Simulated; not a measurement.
With DFT-PBEsol with PAW potentials, FeBiO₃ in the orthorhombic phase (Amm2; Bi on 2b, Fe on 2a, O on 2b, O on 4d) relaxes to a = 3.695 Å, b = 5.735 Å, c = 5.983 Å. Against the elements it lies at -1.20 eV/atom, with no fitted shifts.

The Kohn–Sham gap is 0.74 eV (indirect). Electrons at the band edge weigh 1.3, 1.8, 2.4 mₑ (principal values). The hole mass is 1.0, 1.8, 2.5 mₑ (principal values). The magnetic state found is antiferromagnetic.

Born charges are Bi +4.54, Fe +3.79, O -2.93 to -2.48 e.

The start of the workflow was typed in or built on a structure type; neither database checked (COD, Materials Project) lists it. It is not the phase usual at ambient conditions (space group No. 161). The PBEsol relaxation kept the symmetry of its start, as lowered by the spin order; whether a distortion lowers the energy is not shown. The final state is antiferromagnetic, chosen from 5 collinear starts compared on coarse meshes (ties went to the first, and starts can fall back to one state), not a proven ground state. No Hubbard U is applied. The references are the lowest solids computed at this level, not always the standard phases (solids in place of the gases). Scalar-relativistic: spin–orbit coupling is off unless named, which matters more the heavier the elements.

Potentials: the earlier of the program's two PAW sets. The files were generated under PBE; for other functionals the program regenerates the frozen cores, and for LDA and PBEsol the local potential too.
